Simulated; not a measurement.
Polymorphs of PbS, each relaxed with plane-wave PAW HSE06:

A: rock salt (Fm-3m)
a = b = c = 5.9680 Å, α = β = γ = 90.00°

```csv
atom,site,symmetry,x,y,z
S,4a,m-3m,0.0000,0.0000,0.0000
Pb,4b,m-3m,0.5000,0.5000,0.5000
```

B: zinc blende (F-43m)
a = 6.609 Å, b = 6.609 Å, c = 6.609 Å, α = 90.00°, β = 90.00°, γ = 90.00°

| atom | site | symmetry | x | y | z |
|---|---|---|---|---|---|
| S | 4c | -43m | 0.2500 | 0.2500 | 0.2500 |
| Pb | 4a | -43m | 0.0000 | 0.0000 | 0.0000 |

Q: Order them by energy per atom at 0 K (lowest first) at the level HSE06.

A: A (+0 meV/atom), B (+214 meV/atom)

Q: Give each one's gap.

A: A 0.86 eV; B 1.30 eV.

Constructed cells (a structure type filled with these elements, in neither database checked): B. Not the usual ambient phase: B. All cells were relaxed under the symmetry of their starts (and spin orders); stability against distortions was not tested throughout. Scalar-relativistic: spin–orbit coupling is off unless named, which matters more the heavier the elements.

Potentials: the later of the program's two PAW sets.
